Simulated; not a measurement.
AgI:
```
AgI
1.0
    0.00000     3.28781     3.28781
    3.28781     0.00000     3.28781
    3.28781     3.28781     0.00000
Ag I
1 1
Cartesian
  0.00000   0.00000   0.00000
  1.64391   1.64391   1.64391
```

Plane-wave PAW r²SCAN gives a gap of 1.82 eV without spin–orbit coupling, maximum at Γ, minimum at Γ.

Task: What happens when spin–orbit coupling is switched on?

Result: The gap drops by 0.22 eV, to 1.60 eV; maximum on the K–Γ line, 97 % of the way from K, minimum at Γ.

Task: How large is the spin–orbit splitting of the valence top at Γ?

Result: The fourfold level lies 0.61 eV above the split-off pair.

Space group F-43m (zinc blende). Symmetry was held in the r²SCAN relaxation. No spin polarisation was allowed.

Potentials: the earlier of the program's two PAW sets.
